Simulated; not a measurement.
**Trajectory cell Ga48N48 of wurtzite GaN**

Method: DFT, PBEsol, PAW, plane waves.

Command (of this form; memory limits and the device number are left out):

```sh
dft run in.yaml --threads 4 --pin off --runs-dir r --events-out ev --progress --plain --backend cuda
```

The input less its lattice and atoms:

```yaml
accuracy: low
kpoints:
  mp_grid: { grid: [1, 1, 1] }
hamiltonian:
  xc: pbesol
scf:
  occupations: { method: fermi_dirac, width: 0.1 }
md:
  ensemble: nvt_langevin
  timestep: 2.5
  n_steps: 240
  temperature: 300
  temperature_schedule: [{ n_steps: 120, end_temperature: 300 }, { n_steps: 120, end_temperature: 300 }]
  friction: 0.02
  initial_velocities: maxwell_boltzmann
  seed: 1
```

Start:

```
Ga N
1.0
     9.55779    0.00000    0.00000
     0.00000   11.03638    0.00000
     0.00000    0.00000   10.38161
Ga N
48 48
Cartesian
  1.5846 0.8863 2.5798
  1.6142 0.9099 7.7755
  9.5451 3.6640 2.6094
  9.5370 3.6723 7.7673
  4.7805 0.9329 2.5878
  4.7767 0.9216 7.7495
  3.2119 3.6802 2.5779
  3.2072 3.6789 7.7693
  1.5989 6.4185 2.5844
  1.6246 6.4340 7.7767
  9.5253 9.2387 2.5877
  9.5515 9.2268 7.7939
  7.9880 0.8967 2.6228
  7.9983 0.9144 7.7924
  6.3833 3.7050 2.6098
  6.3618 3.6684 7.7708
  4.7516 6.4424 2.6000
  4.7845 6.4549 7.7905
  3.1733 9.1911 2.5631
  3.1842 9.1935 7.7947
  7.9583 6.4216 2.5952
  7.9184 6.4232 7.7797
  6.3466 9.1936 2.5884
  6.3678 9.1433 7.7595
  0.0258 1.8526 5.1610
  9.5493 1.8278 10.3760
  3.1773 1.8546 5.1812
  3.2072 1.8469 10.3694
  1.6160 4.5955 5.1972
  1.6055 4.6024 0.0014
  0.0085 7.3574 5.1546
  0.0052 7.3542 10.3814
  6.3439 1.8353 5.1812
  6.3400 1.8551 0.0117
  4.7885 4.6196 5.1824
  4.8141 4.5974 0.0111
  3.1687 7.3295 5.1808
  3.1940 7.3199 10.3809
  1.5965 10.1147 5.2272
  1.5669 10.1343 10.3623
  7.9883 4.6113 5.2111
  7.9550 4.6066 10.3685
  6.3973 7.3639 5.1769
  6.3851 7.3586 0.0184
  4.7777 10.1267 5.1888
  4.7908 10.0936 10.3152
  7.9745 10.1109 5.2048
  7.9729 10.1375 10.3530
  0.0060 1.8404 1.9784
  0.0059 1.8403 7.1134
  3.2143 1.8388 1.9761
  3.1508 1.8333 7.1622
  1.6054 4.6088 1.9461
  1.5987 4.5928 7.1360
  0.0215 7.3611 1.9672
  0.0084 7.3648 7.1523
  6.3640 1.8435 1.9504
  6.3870 1.8228 7.1575
  4.7928 4.6099 1.9626
  4.7846 4.5888 7.1606
  3.1824 7.3420 2.0082
  3.1727 7.2926 7.1351
  1.5965 10.0924 1.9305
  1.5848 10.1208 7.1629
  7.9762 4.5929 1.9843
  7.9279 4.5997 7.1736
  6.3800 7.3386 1.9449
  6.3872 7.3565 7.1647
  4.7612 10.0635 1.9390
  4.7911 10.1066 7.1279
  7.9517 10.1126 1.9421
  7.9200 10.0940 7.1709
  1.5745 0.9208 4.5620
  1.6018 0.9403 9.7329
  0.0200 3.7046 4.5595
  0.0011 3.6519 9.7494
  4.7783 0.9121 4.5678
  4.7542 0.9156 9.7141
  3.1762 3.6789 4.5506
  3.1355 3.6558 9.7627
  1.5867 6.4438 4.5677
  1.6087 6.4495 9.7890
  9.5474 9.2015 4.5618
  9.5421 9.2037 9.7472
  7.9404 0.8889 4.5656
  7.9585 0.9244 9.7614
  6.3584 3.6462 4.5564
  6.3774 3.7296 9.7616
  4.7994 6.3916 4.5831
  4.7467 6.4354 9.7037
  3.1881 9.1897 4.5141
  3.1659 9.1939 9.7398
  7.9862 6.4382 4.5523
  8.0021 6.4389 9.8002
  6.3824 9.1659 4.5690
  6.3789 9.1952 9.7636
```

Some of the steps:

```
step  free energy without the kinetic part, less step 19 (eV)  temperature (K)  largest force component (eV/Å)
  19                                                    0.000              226                            1.88
  39                                                   -0.460              321                            1.92
  59                                                   -0.366              289                            2.51
  79                                                    0.133              308                            1.98
  99                                                    0.183              324                            2.29
 119                                                    0.216              285                            2.01
 139                                                    0.500              327                            2.18
 159                                                    0.467              333                            2.72
 179                                                    0.188              317                            2.18
 199                                                    0.845              301                            2.34
 219                                                    0.382              311                            2.44
 239                                                    0.274              276                            1.92
```

End:

```xyz
96
Lattice="9.5578 0.0000 0.0000 0.0000 11.0364 0.0000 0.0000 0.0000 10.3816" Properties=species:S:1:pos:R:3 pbc="T T T"
Ga    1.6814    1.0002    2.5443
Ga    1.6312    0.9403    7.7917
Ga    0.0684    3.8476    2.6388
Ga    9.5262    3.6402    7.7520
Ga    4.8310    1.1077    2.5900
Ga    4.7645    0.9663    7.7951
Ga    3.2518    3.8395    2.6746
Ga    3.1611    3.7069    7.7944
Ga    1.6218    6.4547    2.5958
Ga    1.6104    6.4595    7.7884
Ga    0.0677    9.3003    2.6096
Ga    9.5320    9.2348    7.7628
Ga    8.0856    1.0498    2.5309
Ga    7.9980    0.8182    7.8950
Ga    6.4234    3.6818    2.6306
Ga    6.3790    3.6713    7.8101
Ga    4.8613    6.5180    2.6057
Ga    4.7819    6.4553    7.7709
Ga    3.2340    9.2218    2.5812
Ga    3.1447    9.1705    7.6978
Ga    7.9950    6.5289    2.6167
Ga    7.9484    6.4653    7.8760
Ga    6.3769    9.4250    2.6313
Ga    6.3133    9.2787    7.7687
Ga    0.0196    1.8756    5.1644
Ga    9.5153    1.9842   10.3453
Ga    3.2143    1.8772    5.2219
Ga    3.1514    1.8200    0.0067
Ga    1.5861    4.7307    5.1805
Ga    1.7270    4.6788   10.3544
Ga    9.5454    7.4597    5.2494
Ga    0.0548    7.3860   10.3568
Ga    6.4249    1.8525    5.3286
Ga    6.2914    1.9028   10.2852
Ga    4.7866    4.7348    5.1543
Ga    4.8590    4.6776   10.3637
Ga    3.2014    7.3840    5.1457
Ga    3.1555    7.5174   10.3743
Ga    1.5924   10.1564    5.1195
Ga    1.5308   10.1254    0.0821
Ga    8.0164    4.6841    5.2719
Ga    8.0328    4.6843    0.0319
Ga    6.3517    7.5067    5.2328
Ga    6.3740    7.3909    0.0589
Ga    4.7040   10.1974    5.1345
Ga    4.7795   10.1897   10.3242
Ga    7.9723   10.2188    5.1492
Ga    7.9768   10.1523    0.0469
N     0.0241    2.0461    2.0288
N     0.0173    1.8206    7.1568
N     3.1979    1.9990    2.0135
N     3.1037    1.8997    7.1255
N     1.6091    4.6188    1.9235
N     1.5724    4.6566    7.2162
N     0.0827    7.3647    1.9267
N     9.5230    7.4094    7.1642
N     6.4280    1.8172    1.8802
N     6.4217    1.8202    7.2601
N     4.8581    4.6996    2.0253
N     4.8376    4.6295    7.1094
N     3.2460    7.3868    1.8813
N     3.2547    7.3423    7.1398
N     1.6346   10.1686    1.9900
N     1.5292   10.0700    7.0523
N     7.9249    4.6266    1.9337
N     7.9304    4.6522    7.2135
N     6.4943    7.4680    1.9794
N     6.4157    7.4133    7.0698
N     4.7470   10.2135    1.9696
N     4.7493   10.1872    7.1013
N     8.0625   10.2804    2.0467
N     7.9323   10.1262    7.1820
N     1.6062    0.9511    4.5498
N     1.6087    0.9343    9.8012
N     0.0202    3.8115    4.5630
N     9.5463    3.7591    9.7134
N     4.8105    1.0024    4.5213
N     4.7359    0.9208    9.7165
N     3.1319    3.7439    4.6562
N     3.3372    3.6660    9.7221
N     1.5897    6.5322    4.5459
N     1.6757    6.5381    9.7362
N     9.5371    9.2722    4.5164
N     9.5369    9.2754    9.7922
N     7.9320    1.0574    4.5598
N     7.9625    1.0070    9.8256
N     6.4369    3.7582    4.6108
N     6.4337    3.7483    9.7065
N     4.7190    6.5497    4.5830
N     4.7420    6.5398    9.7332
N     3.1914    9.2073    4.4476
N     3.0789    9.2824    9.6718
N     7.9717    6.5229    4.5432
N     7.9864    6.5046    9.7448
N     6.3172    9.2894    4.6394
N     6.3708    9.2255    9.8199
```

The run ended as planned.

Time: 16 min of wall time on one NVIDIA H100 with 4 processor threads, on a host shared with other runs; peak host memory 1.5 GiB.
